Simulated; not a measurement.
WS2:
```
CELL_PARAMETERS angstrom
      3.15394     0.00000     0.00000
     -1.57697     2.73140     0.00000
      0.00000     0.00000     6.70173
ATOMIC_POSITIONS crystal
  W  0.00000 0.00000 0.00000
  S  0.33333 0.66667 0.76482
  S  0.33333 0.66667 0.23518
```

Tensor components refer to the Cartesian frame of this cell.

Task: Give the high-frequency dielectric tensor and the Born effective charge tensors of the independent atoms from DFPT, PBE+D3(BJ) in a plane-wave PAW code.

Result: 
ε∞:
```
12.6  0.00  0.00
0.00  12.6  0.00
0.00  0.00  4.43
```
Z* of atom 1 (W), rows: field, columns: displacement, in e:
```
-0.51   0.00   0.00
 0.00  -0.51   0.00
 0.00   0.00  -0.23
```
Z* of atom 2 (S), rows: field, columns: displacement, in e:
```
0.25  0.00  0.00
0.00  0.25  0.00
0.00  0.00  0.12
```

Static charges for comparison (Bader): W1 +1.37, S2 -0.68 e. Born charges measure polarisation by displacement and can exceed these by far.

Space group P-6m2. The first step of the workflow began from a Materials Project structure, measured or hypothetical; the Crystallography Open Database copy checked does not list it. It is not the phase usual at ambient conditions (space group No. 194). The cell keeps a stress of up to 0.3 GPa. The cell was relaxed with PBE+D3(BJ) under the symmetry of its start. At this level the phase is mechanically unstable. The run is not spin-polarised. Spin–orbit coupling is left out wherever it is not named.

Potentials: the later of the program's two PAW sets.
